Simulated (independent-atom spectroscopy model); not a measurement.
# Photoelectron survey of InP₃

Material: InP₃, density 4.358 g/cm³ (from a cell in the Crystallography Open Database). Simulated without chemical shifts from Dirac-Slater cross sections, dipole angular factors and TPP-2M paths; analyser transmission is flat. The TPP-2M gap parameter is set to 0, which shortens the paths if the solid is an insulator. The tabulated P 2p energy lies about 5 eV above that of elemental phosphorus, near the values of phosphates. Listed are full shells bound by more than 14 eV, with kinetic energy above 150 eV and area above 1 % of the strongest (a doublet is listed only if both partners pass the cuts on binding and kinetic energy, and then whole if its stronger partner passes 1 %); Auger lines and the 2s levels of N, O and F are left out, and shallow levels are bands in real solids.

Input settings:

```yaml
task: "xps"
elements: ["In", "P"]
counts: [1, 3]
density: 4.358   # g/cm^3
photon_energy: 1253.6   # eV
source_analyser_angle: 54.7   # deg
valence_electrons: 18
tpp_gap_parameter: 0.0   # eV
```

Conditions: photon energy 1253.6 eV, 54.7° between source and analyser.

```
binding energy (eV)  assignment  relative intensity
               16.2        P 3s                 3.1
               16.9    In 4d5/2                13.6
               17.7    In 4d3/2                 9.5
               73.5       In 4p                21.1
              122.9       In 4s                 6.1
              135.3     P 2p3/2                24.5
              136.2     P 2p1/2                12.5
              189.3        P 2s                30.1
              443.9    In 3d5/2               100.0
              451.4    In 3d3/2                68.4
              665.3    In 3p3/2                45.0
              703.2    In 3p1/2                20.6
              827.2       In 3s                12.5
```

**Question.** How do the shares of the listed intensity compare with the atomic fractions?

**Answer.** In: 80.9 % of the intensity, 25.0 % of the atoms; P: 19.1 % of the intensity, 75.0 % of the atoms. Subshell cross sections and mean free paths differ from peak to peak.
